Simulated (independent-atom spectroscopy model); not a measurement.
## X-ray fluorescence of BaMnO₃

Material: BaMnO₃, density 5.893 g/cm³ (from a cell in the Crystallography Open Database). Simulated primary fluorescence of a thick homogeneous sample (Sherman equation, xraylib cascade cross sections); no secondary enhancement or detector response. Only a fixed set of main lines is modelled (Kα, Kβ; from Sc Lℓ, Lη, Lα, Lβ1-4,6,15, Lγ1-3; from Gd Mα and Mβ, which are rough), and Siegbahn partners within 80 eV are merged at their weighted mean. Lines under 1 keV or 0.3 % are left out.

Input settings:

```yaml
task: "xrf"
elements: ["Ba", "Mn", "O"]
counts: [1, 1, 3]
density: 5.893   # g/cm^3
photon_energy: 30.0   # keV
incidence_angle: 60   # deg
take_off_angle: 40   # deg
```

Conditions: 30 keV photons, incidence 60°, take-off 40° from the surface.

```
energy (keV)  assignment  relative intensity  depth (μm)
       3.954       Ba Lℓ                 1.9         3.3
       4.331       Ba Lη                 1.0         4.2
       4.465    Ba Lα1,2                65.7         4.5
       4.827      Ba Lβ1                49.0         5.5
       4.897    Ba Lβ3,4                41.4         5.7
       4.994      Ba Lβ6                0.76         6.0
       5.157   Ba Lβ2,15                14.9         6.5
       5.531      Ba Lγ1                 4.6         3.2
       5.804    Ba Lγ2,3                 4.5         2.7
       5.895    Mn Kα1,2               100.0         2.8
       6.490    Mn Kβ1,3                14.9         3.1
```

The depth is the 1/e sampling depth of each line in this geometry.

No peak is listed for O: its lines are not excited, lie outside the range or fall under the cut.
